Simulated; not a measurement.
WI6: balancing the decomposition

Theory: DFT PBE, scalar-relativistic, plane waves, PAW. Settings: cutoff 420 eV, Γ-centred meshes spaced at most about 0.3 Å⁻¹ (2π included), Gaussian smearing. No spin polarisation.

Formation energies are uncorrected and refer to the elements' standard structures at the same level.

These are static total energies at zero pressure. No dispersion correction is applied, so the spacing and binding between layers, chains or molecules are poorly described (WI6 Fm-3m, WI2 Cmce). Spin–orbit coupling, which can matter for I and W, is left out. The reference form of I is held partly by dispersion forces, which this level lacks.

A trial structure of WI6 (reached from: ordered vacancies on the cation sites of rhenium trioxide; relaxed: space group Fm-3m (No. 225), a = 11.569 Å) has a formation energy of -0.012 eV/atom. At its composition the lowest mixture among the elements and 1 reference phase computed alike (others may be missing) consists of these:

```
     phase             source  ΔE_f (eV/atom)
I2 (solid)            element           0.000
WI2 (Cmce)  Materials Project          -0.204
```

Q: Write the balanced decomposition and find its energy per atom, per formula unit and per mole of formula units.

A: Balancing W and I gives WI6 → 2 I2 + WI2. The left side holds 7 atoms, and the products take 4/7 (I2) and 3/7 (WI2) of them. The mixture therefore lies at 4/7 × (0.000) + 3/7 × (-0.204) = -0.087 eV/atom. The reaction energy is -0.087 − (-0.012) = -0.075 eV/atom. Times 7 atoms that is -0.525 eV per WI6, and times 96.485 it is -51 kJ per mole of WI6. Decomposition is downhill, so the trial structure is unstable against this mixture.
